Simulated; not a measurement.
Understanding rocksalt-structured LiAt from first principles

Level of theory: DFT, PBEsol, scalar-relativistic, no spin polarisation; plane waves to 600 eV with PAW datasets, Γ-centred 6×6×6 mesh, 0.05 eV Gaussian smearing; PAW files: the program's generated set soft_2.

The cell came from substitution into a structure type; whether the compound takes it is for experiment to say.

The relaxed structure (symmetry read at 0.01 Å). The structure is cubic, space group Fm-3m (No. 225). The conventional cell has a = 6.101 Å, b = 6.101 Å, c = 6.101 Å, α = 90.00°, β = 90.00°, γ = 90.00°. Li (site symmetry m-3m) is surrounded by 6 At at 3.05 Å. Around At (site symmetry m-3m) lie 6 Li at 3.05 Å. (Shells end 15 % past the nearest neighbour.)

Q: Should it be a metal or an insulator?

A: Formal charges Li⁺, At⁻ balance and leave closed shells on every ion, so a band insulator is expected, and the gap is 2.78 eV.

Q: What kind of gap is it?

A: It is indirect by only 0.02 eV, as good as direct: 2.78 eV. Within 0.6 eV of the edges the projected states are 100 % At 6p at the top of the valence band and 71 % Li 2s at the bottom of the conduction band. The lowest excitation takes an electron from At back to Li, as in ionic insulators.

Q: How stiff is it, in energy terms?

A: B0·V0 = 20.8 GPa × 28.39 Å³ = 3.69 eV/atom sets the scale: near the minimum ΔE ≈ ½ B0 V0 x², with x = V/V0 − 1, and a pressure of 0.21 GPa squeezes the volume by about 1 %. At the ends of the curve: x = −4.0 % predicts 3.0 meV/atom and the run gives 3.2; x = +4.0 % predicts 2.9 meV/atom and the run gives 2.7. Compression costs more and expansion less than the parabola says, since the crystal stiffens as it shrinks; B0′ measures that.

Q: Which Debye temperature follows from the elastic moduli?

A: K = 21 GPa and G = 13.2 GPa (Hill). With a density of 6.346 g/cm³ (mean mass 108.5 u, 28.39 Å³/atom), K = 20.81 and G = 13.23 GPa from the unrounded constants, v_l = √((K + 4G/3)/ρ) = 2460 m/s and v_t = √(G/ρ) = 1440 m/s. The mean [(1/v_l³ + 2/v_t³)/3]^(−1/3) is 1600 m/s, and θ_D = (ħ/k_B)(6π²/V)^(1/3) v_m ≈ 160 K, with V the volume an atom.

All results together:

```
Volume                                                : 28.39 Å³/atom
Band gap                                              : 2.78 eV
Smallest direct gap                                   : 2.80 eV
Formation energy from the elements (0 K, uncorrected) : -1.02 eV/atom
Bulk modulus (Birch–Murnaghan)                        : 21 GPa
Pressure derivative B0′                               : 4.6
Shear modulus (Hill)                                  : 13.2 GPa
Young's modulus                                       : 33 GPa
Poisson's ratio                                       : 0.24
Elastically stable                                    : yes
```

Semilocal functionals underestimate band gaps, commonly by a third or more. No spin–orbit coupling, a notable omission for heavy elements. The cutoff lies a little under the one recommended for one of the datasets.

Wall-clock times with 2 atoms in the input, where recorded: PBEsol single point (5 runs), 0.56 to 2.6 s each; PBEsol elastic-constant run, 3.9 s. They ran on 4 threads of Arm Neoverse V2. Launch command: `dft run input.yaml --threads 4 --pin off --max-ram 4096MiB --backend cpu --events-out ev --progress --plain --runs-dir out`. Each time covers all that its run computed. The hosts were shared with other jobs. The program was a development build.
